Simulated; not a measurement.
A starting guess for ScSnCN:

```yaml
crystal:
  lattice:
    - [3.56822, 0.00000, 0.00000]
    - [-1.78411, 3.09017, 0.00000]
    - [0.00000, 0.00000, 5.80160]
  atoms:
    - { symbol: Sc, position: [0.33333, 0.66667, 0.50716] }
    - { symbol: Sn, position: [0.66667, 0.33333, 0.99731] }
    - { symbol: C, position: [0.33333, 0.66667, 0.10860] }
    - { symbol: N, position: [0.66667, 0.33333, 0.63692] }
```

Task: What pressure and largest force component does plane-wave PAW PBE find here?

Result: -2.2 GPa and 2.11 eV/Å.

Task: Cell and atoms are relaxed under the start's symmetry. What changes?

Result: The volume shrinks by 3.2 % and the energy changes by -57 meV/atom; space group P3m1. Structure at the end of this first relaxation, on a coarse k-mesh:
```yaml
crystal:
  lattice:
    - [3.59764, 0.00000, 0.00000]
    - [-1.79882, 3.11565, 0.00000]
    - [0.00000, 0.00000, 5.52517]
  atoms:
    - { symbol: Sc, position: [0.33333, 0.66667, 0.52415] }
    - { symbol: Sn, position: [0.66667, 0.33333, 0.00516] }
    - { symbol: C, position: [0.33333, 0.66667, 0.11305] }
    - { symbol: N, position: [0.66667, 0.33333, 0.60762] }
```

The start of the workflow was typed in or built on a structure type; neither database checked (COD, Materials Project) lists it. Its standing as an ambient phase is unchecked. The PBE relaxation kept the symmetry of its start; its stability against distortions is not shown here. No spin polarisation was allowed. Spin–orbit coupling is left out wherever it is not named.

Potentials: the earlier of the program's two PAW sets.
